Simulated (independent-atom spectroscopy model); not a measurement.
Calculated by the mixture rule from the Elam, Ravel and Sieber tables (narrow beam).

**Question.** What fraction of a narrow beam of 5 keV photons passes 0.00065 mm of AgIO₄ (density 5.698 g/cm³)?

**Answer.** The formula mass is 298.8 g/mol (xraylib weights).

| element | atoms | mass fraction | μ/ρ (cm²/g) | product |
| --- | --- | --- | --- | --- |
| Ag | 1 | 0.3611 | 738.8 | 266.7 |
| I | 1 | 0.4247 | 843.0 | 358.1 |
| O | 4 | 0.2142 | 47.91 | 10.26 |

The sum is μ/ρ = 635.1 cm²/g, so μ = 3619 cm⁻¹ and the transmission is exp(−μt) = 0.790.
